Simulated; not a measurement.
CoPt3:
```xyz
4
Lattice="3.8313 0.0000 0.0000 0.0000 3.8313 0.0000 0.0000 0.0000 3.8313" Properties=species:S:1:pos:R:3 pbc="T T T"
Co     0.0000     0.0000     0.0000
Pt     0.0000     1.9156     1.9156
Pt     1.9156     0.0000     1.9156
Pt     1.9156     1.9156     0.0000
```
Starting moments (μB, in the order of the atoms Co Pt Pt Pt): 1.9 0.3 0.3 0.3.

Relaxed with PBEsol. Special points in fractions of this cell's reciprocal vectors: Γ (0.000, 0.000, 0.000); X (0.000, 0.500, 0.000); M (0.500, 0.500, 0.000); R (0.500, 0.500, 0.500).

### Question
List the band energies nearest the Fermi level at these points for PBEsol in a plane-wave PAW code.

### Answer
In eV from the Fermi level; about four levels below and three above (degenerate sets whole), none deeper than 8.9 eV; points with the same levels are listed once.

```tsv
k	below	above
Γ ↑	-0.69 -0.69 -0.69 -0.63 -0.63	0.08 0.55 0.55 0.55
X ↑	-2.06 -1.44 -0.91 -0.73	0.55 7.27 7.62 7.62
M ↑	-2.08 -2.08 -1.96 -1.71	0.22 1.25 2.03 2.03
R ↑	-0.73 -0.73 -0.73 -0.66 -0.66 -0.61	0.07 0.07 0.07
Γ ↓	-2.98 -2.98 -2.98 -1.12 -1.12	0.31 0.46 0.46
X ↓	-0.69 -0.60 -0.60 -0.49	0.01 0.81 0.88
M ↓	-1.46 -0.55 -0.37 -0.37	1.63 2.05 2.24 2.24
R ↓	-0.69 -0.69 -0.69 -0.60	0.32 0.32 0.32
```

Space group Pm-3m (Cu3Au type). The PBEsol relaxation kept the symmetry of its start. Spin order of the final state: ferromagnetic, chosen from 4 collinear starts compared on coarse meshes (ties went to the first, and starts can fall back to one state), not a proven ground state. Spin–orbit coupling is left out wherever it is not named.

Potentials: the later of the program's two PAW sets.
